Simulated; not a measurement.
**Cs₂NaAsC₄, a known structure type with other elements, at an estimated volume**

```
CELL_PARAMETERS angstrom
8.26624 0.00000 0.00000
0.00000 6.15048 0.00000
-0.20902 0.00000 6.04597
ATOMIC_POSITIONS crystal
Cs 0.50400 0.75000 0.29730
Cs 0.49600 0.25000 0.70270
C 0.16920 0.75000 0.04010
C 0.83080 0.25000 0.95990
Cs 0.19050 0.25000 0.16730
Cs 0.80950 0.75000 0.83270
Na 0.01860 0.75000 0.35420
Na 0.98140 0.25000 0.64580
C 0.16930 0.53000 0.64140
C 0.83070 0.03000 0.35860
C 0.83070 0.47000 0.35860
C 0.16930 0.97000 0.64140
C 0.44260 0.75000 0.79690
C 0.55740 0.25000 0.20310
As 0.23980 0.75000 0.78430
As 0.76020 0.25000 0.21570
```

Single point with r2SCAN, no spin polarisation. Cutoff 500 eV, PAW datasets, 4×5×5 Γ-centred k mesh, fermi-dirac filling (width 0.1 eV).

**Contacts.** C–As at 1.67 Å: least valence density 1.57 e/Å³ and ELF 0.83 there. Na–C at 2.31 Å: least valence density 0.20 e/Å³ and ELF 0.06 there. Cs–C at 3.03 Å: least valence density 0.15 e/Å³ and ELF 0.10 there. Both are smooth PAW fields, read partly inside the augmentation spheres.
**At the Fermi level.** It is a metal, with about 14 states/eV a cell as the mean within 0.25 eV of the Fermi level, mostly C p (92 %).
**Stress.** The pressure is 20.6 GPa (compression positive), so with the atoms held at these fractions the cell would first expand; the forces are large, so a full relaxation may end otherwise. The principal stresses 18.3, 21.0, 22.3 GPa differ, so its shape would change too.
**Formation energy.** 2.19 eV an atom against the elements' usual phases (free molecules for gases, crystals otherwise, with no correction for O₂ or N₂), so at this geometry it isn't bound against them. Relaxing would lower it.
**Forces.** The largest is on C13 (and as large on other atoms): 5.55 eV/Å, components (5.55, 0.00, 0.23). It makes 180° with the line to a nearest neighbour, As15 at 1.68 Å, pointing away from it.

Origin: a known structure type with other elements, at an estimated volume, so it need not be a known compound. Caveats: many states at the Fermi level without spin polarisation, so a magnetic state may lie lower; the Fermi level lies in a narrow band between gaps, which spin or distortion may split; atoms or cell far from equilibrium.

Time and hardware: the run behind this (16 atoms in its input) took 4.4 min (wall time) on one thread (processor not recorded). The program was a development build.
